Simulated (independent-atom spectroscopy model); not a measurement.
## Mg₃MoN₄: microprobe k-ratios

Material: Mg₃MoN₄, density 3.648 g/cm³ (from a DFT-relaxed cell). Simulated microprobe data: single-scattering Monte Carlo (8000 tracks, Dirac elastic cross sections, Joy-Luo stopping), k-ratios against notional pure-element standards, absorption on the way out, no fluorescence or Coster-Kronig feeding. H to Be give no line. Absorption of lines under 1 keV comes from tables that are poor there, so their k-ratios are uncertain by tens of per cent; lines near an edge of the matrix are ill-defined too.

Input settings:

```yaml
task: "epma"
elements: ["Mg", "Mo", "N"]
counts: [3, 1, 4]
density: 3.648   # g/cm^3
beam_energy: 5.0   # keV
take_off_angle: 40   # deg
```

Beam 5 keV at normal incidence, take-off angle 40°.

```csv
line,mass share (%),k-ratio,k / mass fraction,escaping fraction,mean depth (nm)
Mg Kα,32.4,0.338,1.04,0.93,71
Mo Lα,42.7,0.325,0.76,0.98,55
N Kα,24.9,0.197,0.79,0.59,83
```

Run: 0.28 s of CPU time on 1 thread of Intel(R) Xeon(R) Processor @ 2.60GHz (shared host), peak memory 0.87 GiB. The time includes the standards where they had not yet been cached.
